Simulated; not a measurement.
**Yb as a free-standing sheet: computed properties**

Yb:
```yaml
crystal:
  lattice:
    - [3.75269, 0.00000, 0.00000]
    - [-1.87634, 3.24992, 0.00000]
    - [0.00000, 0.00000, 26.00000]
  atoms:
    - { symbol: Yb, position: [0.00000, 0.00000, 0.50000] }
```
The layer is periodic in x and y and isolated along z.

Method: r²SCAN+D4 (plane waves, PAW). Lattice and atoms are relaxed at this level; other levels are named.

### Structure

- In-plane lattice = a = 3.753 Å
- Distance between the outermost nuclei = 0.00 Å

### Electronic structure

Electronic character: metallic
Work function: 2.84 eV
Gap with spin–orbit coupling: none

Space group P6/mmm. The layer was typed in or built on a layer type; whether it exists free-standing was not checked. It is flat by the symmetry kept. The cell was relaxed with r²SCAN+D4 under the symmetry of its start; its stability against distortions is not shown here. The workflow began spin-polarised and lost its moments. The 4f shell is in the valence. No Hubbard U is applied. The pairwise dispersion correction was not fitted to metals. Spin–orbit coupling is left out wherever it is not named.

Potentials: the later of the program's two PAW sets.
